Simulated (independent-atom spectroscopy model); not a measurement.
CrHgO₄: microprobe k-ratios

Material: CrHgO₄, density 6.163 g/cm³ (from a DFT-relaxed cell). Simulated microprobe data: single-scattering Monte Carlo (8000 tracks, Dirac elastic cross sections, Joy-Luo stopping), k-ratios against notional pure-element standards, absorption on the way out, no fluorescence or Coster-Kronig feeding. H to Be give no line. Absorption of lines under 1 keV comes from tables that are poor there, so their k-ratios are uncertain by tens of per cent; lines near an edge of the matrix are ill-defined too.

Beam 20 keV at normal incidence, take-off angle 40°.

```tsv
line	mass share (%)	k-ratio	k / mass fraction	escaping fraction	mean depth (nm)
Cr Kα	16.4	0.158	0.96	0.87	400
Hg Mα	63.4	0.561	0.89	0.70	460
O Kα	20.2	0.0739	0.37	0.15	510
```

Run: 0.77 s of CPU time on 1 thread of Intel(R) Xeon(R) Processor @ 2.60GHz (shared host), peak memory 0.87 GiB. The time includes the standards where they had not yet been cached.
